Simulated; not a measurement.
The relaxed structure here is a generated cell of TiO2: the first start was made by placing the elements on the sites of a structure type, and the end was not matched to a known phase here, so it may be hypothetical. Known forms of TiO2 include space group No. 61, 136, 141.

A relaxed structure of TiO₂. Space group I4/mmm (No. 139). The numbers are results of PBEsol (plane waves to 420 eV, PAW, scalar-relativistic), not measurements.

```xyz
3
Lattice="-1.3552 1.3552 3.3013 1.3552 -1.3552 3.3013 1.3552 1.3552 -3.3013" Properties=species:S:1:pos:R:3 pbc="T T T"
O      0.0000     0.0000     2.2889
O      0.0000     0.0000     4.3136
Ti     0.0000     0.0000     0.0000
```

For TiO2, the volume per atom is 8.08 Å³ and the band gap is no gap (metallic). The density of states at the Fermi level comes out as about 0.33 states/eV/atom (0.05 eV Fermi–Dirac broadening, 24×24×24 k-mesh). The shortest distances comes out as O–O 2.02 Å; O–Ti 2.17 Å; Ti–Ti 2.71 Å and the k-mesh is 24×24×24.

Band energies at high-symmetry points (eV from the Fermi level; labels of this space group; no spin-orbit coupling), from −5 eV up to 2.3 eV:

```csv
point,energies
Γ,-3.73 -3.73 -1.38 -1.25 -1.25 0.16
X,-3.54 -2.89 -0.51
P,-3.17 -3.17 -1.47
N,-3.92 -1.88 -1.86 -1.28 1.61
M,-3.90 -3.34 -3.34 -1.59 -1.41 -1.29 -1.29 1.36
S,-3.99 -3.94 -3.48 -0.97 -0.08 1.52
S0,-3.99 -3.94 -3.48 -0.97 -0.08 1.52
R,-3.41 -3.27 -0.67
```

No spin polarisation in the result. The d or f electrons are treated with no Hubbard U.

The run could not lower the symmetry of its start; a shaken copy of this end point relaxes with PBEsol to P2₁/m (No. 11), 0.85 eV/atom lower.
